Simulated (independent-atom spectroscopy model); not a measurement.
Model calculation of the refractive index n = 1 − δ + i β from Henke atomic scattering factors, independent atoms; the tables cover 30 eV to 30 keV.

The intended calculation: NdPaO₄, density 8.927 g/cm³, photon energy 524.9 eV.

Question: This was typed. What does the program do?

```yaml
formula: NdPaO4
density: 8927   # g/cm3
photon_energy: 524.9   # eV
```

Answer: It runs and returns δ = 1.809e+00, β = 1.150e+00. The density was typed in kg/m³, 1000 times too large, and δ and β scale with it. The sound input gives δ = 1.809e-03 and β = 1.150e-03.
